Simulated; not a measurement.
NbGa₃:
```yaml
crystal:
  lattice:
    - [-1.91241, 1.91241, 4.40078]
    - [1.91241, -1.91241, 4.40078]
    - [1.91241, 1.91241, -4.40078]
  atoms:
    - { symbol: Nb, position: [0.00000, 0.00000, 0.00000] }
    - { symbol: Ga, position: [0.50000, 0.50000, 0.00000] }
    - { symbol: Ga, position: [0.75000, 0.25000, 0.50000] }
    - { symbol: Ga, position: [0.25000, 0.75000, 0.50000] }
```

Relaxed with PBE. Special points in fractions of this cell's reciprocal vectors: Γ (0.000, 0.000, 0.000); X (0.000, 0.000, 0.500); P (0.250, 0.250, 0.250); N (0.000, 0.500, 0.000); M (0.500, 0.500, -0.500); S (0.297, 0.703, -0.297); S0 (-0.297, 0.297, 0.297); R (-0.094, 0.094, 0.500); G (0.500, 0.500, -0.094).

### Question
List the band energies nearest the Fermi level at these points for the unnamed program at the PBE level (PAW).

### Answer
In eV from the Fermi level; about four levels below and three above (degenerate sets whole), none deeper than 8.9 eV; points with the same levels are listed once.

```tsv
k	below	above
Γ	-2.57 -2.26 -2.26 -0.35	0.34 1.66 1.66
X	-4.42 -3.28 -3.14 -2.26	1.36 1.71 2.00
P	-5.04 -2.72 -2.72 -2.14	0.80 1.36 2.12
N	-4.41 -2.44 -1.44 -0.44	1.16 2.28 2.39
M	-3.34 -1.55 -1.55 -1.08	0.05 0.05 0.36
S	-2.39 -1.95 -1.55 -0.29	0.68 0.98 2.01
R	-4.10 -3.15 -2.58 -2.11	0.87 1.71 1.96
```

Space group I4/mmm. The workflow started from a Materials Project entry (that database holds measured and hypothetical structures alike); the Crystallography Open Database files this formula in space group No. 139, but the cells were not matched. Its standing as an ambient phase is unchecked. The PBE relaxation kept the symmetry of its start; whether a distortion lowers the energy is not shown. The run is not spin-polarised. Spin–orbit coupling is left out wherever it is not named.

Potentials: the earlier of the program's two PAW sets.
